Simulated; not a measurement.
ZnCu:
```cif
data_CuZn
_chemical_formula_sum 'Zn1 Cu1'
_space_group_name_H-M_alt 'Pm-3m'
_space_group_IT_number 221
_space_group_name_Hall '-P 4 2 3'
_cell_length_a 2.86921
_cell_length_b 2.86921
_cell_length_c 2.86921
_cell_angle_alpha 90.000
_cell_angle_beta 90.000
_cell_angle_gamma 90.000
loop_
_atom_site_label
_atom_site_type_symbol
_atom_site_symmetry_multiplicity
_atom_site_Wyckoff_symbol
_atom_site_fract_x
_atom_site_fract_y
_atom_site_fract_z
_atom_site_occupancy
Zn1 Zn 1 b 0.50000 0.50000 0.50000 1
Cu1 Cu 1 a 0.00000 0.00000 0.00000 1
```

Relaxed with LDA.

Problem. Decompose the optical modes at the zone centre into irreducible representations, and say which are infrared and Raman allowed.

Solution. Point group m-3m: Γ_opt = T1u. Infrared: T1u. Raman: none.

Problem. Assign frequencies (DFPT, DFT-LDA with PAW potentials).

Solution. T1u 218 cm⁻¹.

The cell was relaxed with LDA under the symmetry of its start. No spin polarisation was allowed. As this level gives no gap, phonon frequencies hold no LO–TO term and depend on the k-mesh and smearing (Fermi–Dirac, 0.1 eV here).

Potentials: the earlier of the program's two PAW sets. The files were generated under PBE; for other functionals the program regenerates the frozen cores, and for LDA and PBEsol the local potential too.
